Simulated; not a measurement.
Geometry optimisation: input, command and trajectory.

```yaml
crystal:
  lattice:
    - [0.0, 2.4591921022, 2.4591921022]
    - [2.4591921022, 0.0, 2.4591921022]
    - [2.4591921022, 2.4591921022, 0.0]
  atoms:
    - { symbol: V, position: [0.0, 0.0, 0.0] }
    - { symbol: Pt, position: [0.75, 0.75, 0.75] }
basis:
  ecutwfc: 420
kpoints:
  mp_grid: { grid: [6, 6, 6] }
hamiltonian:
  xc: pbe
scf:
  occupations: { method: gaussian, width: 0.1 }
  lower_state_search: "off"
output:
  forces: true
  stress: true
  eigenvalues: true
relax:
  adjacent_minimum: "off"
  f_tol: 0.04
  max_steps: 70
  cell: { stress_tol: 0.4 }
```

```bash
dft run input.yaml --threads 1 --pin off --max-ram 2560MiB --backend cpu --events-out ev --progress --plain --runs-dir out
```

These are results of an electronic-structure code, DFT PBE, scalar-relativistic, plane waves, PAW, not measurements.

Of 9 frames 9 are shown, positions in Å and forces in eV/Å; the SCF threshold varies from step to step. Steps run on the plane waves of an earlier cell, with a Pulay correction in the pressure. The basis is chosen afresh for the last frame, the zero of the energies, and at times for earlier ones too; energy and pressure step there, also at an unchanged geometry. Here that happened at step 6 (-27 meV/atom, 2.4 GPa); the frames before carry an error of that size.

```xyz
2
Lattice="0.0000 2.4592 2.4592 2.4592 0.0000 2.4592 2.4592 2.4592 0.0000" Properties=species:S:1:pos:R:3:forces:R:3 pbc="T T T" step=1 free_energy_over_end_meV_per_atom=1380.21 pressure_GPa=95.22
V     0.0000    0.0000    0.0000    0.0000    0.0000    0.0000
Pt    3.6888    3.6888    3.6888    0.0000    0.0000    0.0000
2
Lattice="0.0000 2.5791 2.5791 2.5791 0.0000 2.5791 2.5791 2.5791 0.0000" Properties=species:S:1:pos:R:3:forces:R:3 pbc="T T T" step=2 free_energy_over_end_meV_per_atom=445.12 pressure_GPa=41.80
V     0.0000    0.0000    0.0000    0.0000    0.0000    0.0000
Pt    3.8686    3.8686    3.8686    0.0000    0.0000    0.0000
2
Lattice="0.0000 2.6910 2.6910 2.6910 0.0000 2.6910 2.6910 2.6910 0.0000" Properties=species:S:1:pos:R:3:forces:R:3 pbc="T T T" step=3 free_energy_over_end_meV_per_atom=77.25 pressure_GPa=11.75
V     0.0000    0.0000    0.0000    0.0000    0.0000    0.0000
Pt    4.0365    4.0365    4.0365    0.0000    0.0000    0.0000
2
Lattice="0.0000 2.7403 2.7403 2.7403 0.0000 2.7403 2.7403 2.7403 0.0000" Properties=species:S:1:pos:R:3:forces:R:3 pbc="T T T" step=4 free_energy_over_end_meV_per_atom=31.43 pressure_GPa=2.23
V     0.0000    0.0000    0.0000    0.0000    0.0000    0.0000
Pt    4.1105    4.1105    4.1105    0.0000    0.0000    0.0000
2
Lattice="0.0000 2.7535 2.7535 2.7535 0.0000 2.7535 2.7535 2.7535 0.0000" Properties=species:S:1:pos:R:3:forces:R:3 pbc="T T T" step=5 free_energy_over_end_meV_per_atom=29.59 pressure_GPa=-0.05
V     0.0000    0.0000    0.0000    0.0000    0.0000    0.0000
Pt    4.1303    4.1303    4.1303    0.0000    0.0000    0.0000
2
Lattice="0.0000 2.7535 2.7535 2.7535 0.0000 2.7535 2.7535 2.7535 0.0000" Properties=species:S:1:pos:R:3:forces:R:3 pbc="T T T" step=6 free_energy_over_end_meV_per_atom=2.90 pressure_GPa=2.37
V     0.0000    0.0000    0.0000    0.0000    0.0000    0.0000
Pt    4.1303    4.1303    4.1303    0.0000    0.0000    0.0000
2
Lattice="0.0000 2.7676 2.7676 2.7676 0.0000 2.7676 2.7676 2.7676 0.0000" Properties=species:S:1:pos:R:3:forces:R:3 pbc="T T T" step=7 free_energy_over_end_meV_per_atom=0.22 pressure_GPa=0.45
V     0.0000    0.0000    0.0000    0.0000    0.0000    0.0000
Pt    4.1514    4.1514    4.1514    0.0000    0.0000    0.0000
2
Lattice="0.0000 2.7708 2.7708 2.7708 0.0000 2.7708 2.7708 2.7708 0.0000" Properties=species:S:1:pos:R:3:forces:R:3 pbc="T T T" step=8 free_energy_over_end_meV_per_atom=0.14 pressure_GPa=0.03
V     0.0000    0.0000    0.0000    0.0000    0.0000    0.0000
Pt    4.1562    4.1562    4.1562    0.0000    0.0000    0.0000
2
Lattice="0.0000 2.7708 2.7708 2.7708 0.0000 2.7708 2.7708 2.7708 0.0000" Properties=species:S:1:pos:R:3:forces:R:3 pbc="T T T" step=9 free_energy_over_end_meV_per_atom=0.00 pressure_GPa=0.02
V     0.0000    0.0000    0.0000    0.0000    0.0000    0.0000
Pt    4.1562    4.1562    4.1562    0.0000    0.0000    0.0000
```

The start puts this composition into another compound's structure type, which needn't suit it. The cell swells from 14.9 to 21.3 Å³ an atom, so the end can be far from any stable crystal. At the end the space group is F-43m (tolerance 0.05 Å).

Time: 11 s on 1 thread of Arm Neoverse V2, on a shared host, peak memory 0.31 GiB.

The k mesh is coarse. Spin–orbit coupling is left out, which can shift energies with elements as heavy as these. Spin polarisation was left out, and a magnetic state may lie lower.